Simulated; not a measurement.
What settings do to one calculation: zincblende alloy of GaN and AlN (2 of 27 Ga sites exchanged), 54 atoms with displaced atoms

unnamed code (PAW, plane waves), atoms fixed. The base input:

```yaml
crystal:
  lattice:
    - [0.000000, 6.732733, 6.732733]
    - [6.732733, 0.000000, 6.732733]
    - [6.732733, 6.732733, 0.000000]
  atoms:
    - { symbol: Ga, position: [0.001204, 0.991027, 0.014680] }
    - { symbol: Ga, position: [0.672591, 0.005777, 0.987685] }
    - { symbol: Ga, position: [0.995641, 0.660367, 0.003978] }
    - { symbol: Ga, position: [0.993541, 0.003895, 0.651992] }
    - { symbol: Ga, position: [0.332736, 0.320647, 0.343189] }
    - { symbol: Ga, position: [0.678684, 0.661165, 0.996889] }
    - { symbol: Ga, position: [0.662966, 0.011186, 0.664800] }
    - { symbol: Ga, position: [0.004330, 0.655996, 0.666994] }
    - { symbol: Ga, position: [0.668702, 0.664804, 0.675433] }
    - { symbol: Ga, position: [0.997528, 0.993633, 0.338626] }
    - { symbol: Ga, position: [0.342300, 0.328352, 0.989132] }
    - { symbol: Ga, position: [0.660769, 0.019549, 0.329755] }
    - { symbol: Ga, position: [0.997189, 0.668970, 0.318739] }
    - { symbol: Ga, position: [0.324235, 0.338054, 0.682975] }
    - { symbol: Ga, position: [0.009142, 0.320511, 0.995898] }
    - { symbol: Ga, position: [0.326213, 0.001809, 0.318976] }
    - { symbol: Ga, position: [0.669067, 0.330188, 0.008666] }
    - { symbol: Ga, position: [0.003059, 0.329642, 0.660020] }
    - { symbol: Ga, position: [0.324708, 0.679742, 0.329288] }
    - { symbol: Ga, position: [0.655309, 0.349636, 0.656475] }
    - { symbol: Ga, position: [0.336734, 0.990600, 0.994392] }
    - { symbol: Ga, position: [0.989682, 0.326437, 0.356944] }
    - { symbol: Ga, position: [0.328859, 0.651128, 0.024197] }
    - { symbol: Ga, position: [0.314259, 0.995805, 0.673555] }
    - { symbol: Ga, position: [0.337382, 0.654024, 0.667827] }
    - { symbol: N, position: [0.062936, 0.088483, 0.082716] }
    - { symbol: N, position: [0.744584, 0.092827, 0.087781] }
    - { symbol: N, position: [0.093850, 0.748316, 0.063503] }
    - { symbol: N, position: [0.063425, 0.091078, 0.753782] }
    - { symbol: N, position: [0.421707, 0.397612, 0.426326] }
    - { symbol: N, position: [0.747261, 0.748373, 0.079387] }
    - { symbol: N, position: [0.749260, 0.090161, 0.765751] }
    - { symbol: N, position: [0.067436, 0.761396, 0.753516] }
    - { symbol: N, position: [0.738352, 0.760688, 0.750234] }
    - { symbol: N, position: [0.098793, 0.089012, 0.406060] }
    - { symbol: N, position: [0.410105, 0.412419, 0.091378] }
    - { symbol: N, position: [0.741016, 0.067795, 0.423701] }
    - { symbol: N, position: [0.084632, 0.742941, 0.420754] }
    - { symbol: N, position: [0.397236, 0.425036, 0.760724] }
    - { symbol: N, position: [0.747468, 0.756202, 0.411506] }
    - { symbol: N, position: [0.065227, 0.412622, 0.083136] }
    - { symbol: N, position: [0.424638, 0.082618, 0.414522] }
    - { symbol: N, position: [0.748961, 0.424085, 0.079112] }
    - { symbol: N, position: [0.087899, 0.410405, 0.762921] }
    - { symbol: N, position: [0.420252, 0.765741, 0.386971] }
    - { symbol: N, position: [0.765343, 0.407263, 0.736738] }
    - { symbol: N, position: [0.418956, 0.077827, 0.083119] }
    - { symbol: N, position: [0.087612, 0.417688, 0.414638] }
    - { symbol: N, position: [0.408898, 0.750901, 0.081068] }
    - { symbol: N, position: [0.402912, 0.072986, 0.757503] }
    - { symbol: N, position: [0.755195, 0.413096, 0.413190] }
    - { symbol: N, position: [0.419693, 0.758100, 0.741754] }
    - { symbol: Al, position: [0.669253, 0.674598, 0.322919] }
    - { symbol: Al, position: [0.677895, 0.335197, 0.327408] }
  symmetry: { detect: false }
kpoints:
  mp_grid: { grid: [1, 1, 1], shift: [0.25, 0.25, 0.25] }
hamiltonian:
  xc: pbesol
scf:
  occupations: { method: fermi_dirac, width: 0.01 }
output:
  forces: true
  eigenvalues: true
  stress: true
  populations: true
  eigenstates: { kpoints: [[0.25, 0.25, 0.25]], e_range: [-6.0, 6.0], localisation: true }
```

Command:

```sh
dft run in.yaml --threads 2 --pin off --max-ram 20900MiB --runs-dir r --events-out ev --progress --plain --backend cuda --devices 0, --max-vram 18GiB
```

It converged in 8 iterations and 4.8 s of wall time on one NVIDIA H100 with 2 processor threads, on a host shared with other runs; peak host memory 1.3 GiB; largest force component 4.71 eV/Å, pressure 4.39 GPa. The cutoff was the default, 420 eV. The base isn't a converged reference: it has few k points, and its atoms are unrelaxed. Each run below changes the keys shown and caps the iterations.

```
run                                                                                         changed     ending  iterations  free energy less the base (meV per atom)  rms change of forces (eV/Å)  change of pressure (GPa)  wall time (s, shared host)
  1                                      mixing beta 0.4, xc_grid 1 (2 is the default), max_iter 50  converged           8                                       0.0                        0.000                      0.00                     3.6 GPU
  2                                             dr2_threshold 1e-05, dispersion rvv10, max_iter 100    refused           –                                         –                            –                         –                           –
  3                                              xc rpbe, xc_grid 1 (2 is the default), max_iter 80  converged           8                                other zero                        0.144                     10.22                     5.9 GPU
  4                                                       xc_grid 1 (2 is the default), max_iter 60  converged           8                                       0.0                        0.000                      0.00                     5.1 GPU
  5  accuracy low (cutoff and grids as in the base), mixing beta 0.01, max_iter 80, total_charge -1  converged          11                                other zero                        0.078                      0.62                     3.5 GPU
  6                                                                     ecutwfc 300 eV, max_iter 90  converged           9                                     181.3                        0.165                      0.31                     4.6 GPU
  7                                                             ecutrho_ratio 8, xc hf, max_iter 80  converged          29                                other zero                        0.668                      0.82                      61 GPU
  8                                               dr2_threshold 1e-05, n_extra_bands 1, max_iter 80  converged           7                                       0.0                        0.000                      0.00                     5.6 GPU
```

«Other zero»: another functional, charge or dispersion term moves the zero of energy, so the difference says nothing of accuracy.

Runs with exact exchange count the iterations of all their loops.

Problem. Which changes leave the result alone, and which of the same physical model moves the forces most?

Solution. The forces move by under 0.002 eV/Å in runs 1, 4, 8. Run 6 (ecutwfc 300 eV, max_iter 90) moves them most among the runs with the same functional, charge and dispersion term, by 0.165 eV/Å.

Problem. Why did some runs give no result?

Solution. - run 2: inconsistent input (hamiltonian.dispersion, hamiltonian.xc): `dispersion: rvv10` has no transferable b for PBE exchange — Sabatini et al. (2013) fitted b=6.3 to rPW86, and the PBE refits of Peng & Perdew (2017) are task-dependent (b=6.6 S22 / b=10.0 layered). …
